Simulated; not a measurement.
BaTiO3 (P4mm), relaxed and computed with several functionals (plane waves, PAW). Much of their spread follows the volume that each gives. Shape and atoms were relaxed at each volume of the P(V) fits; under LDA the two most compressed cells turned cubic.

```csv
functional,V (Å³/atom),B₀ by P(V) fit (GPa)
PBE,13.36,78.6
LDA,12.26,149
HSE06,12.91,?
r²SCAN,12.98,111
```

Task: Fit a straight line to ln B₀ against ln V and predict the withheld value.

Result: Least squares on the 3 shown rows: ln B₀ = -7.12 × ln V + (22.877), with a scatter of 6.2 %. For HSE06 this gives 106. The run itself gave 93.2, a miss of 13.7 % of that. That is more than the scatter, but a line with two parameters through three points leaves only one degree of freedom, so the miss doesn't show that HSE06 departs from the trend.

Unstable at this level: BaTiO3, P4mm (Ba on 1b, Ti on 1a, O on 2c, O on 1a) with LDA; BaTiO3, P4mm (Ba on 1b, Ti on 1a, O on 2c, O on 1a) with r²SCAN. All cells were relaxed under the symmetry of their starts (and spin orders); stability against distortions was not tested throughout. Named crystals with no word on spin ran without spin polarisation. Spin–orbit coupling is left out wherever it is not named.

Potentials: the earlier of the program's two PAW sets. The files were generated under PBE; for other functionals the program regenerates the frozen cores, and for LDA and PBEsol the local potential too.

The program is a plane-wave DFT code.
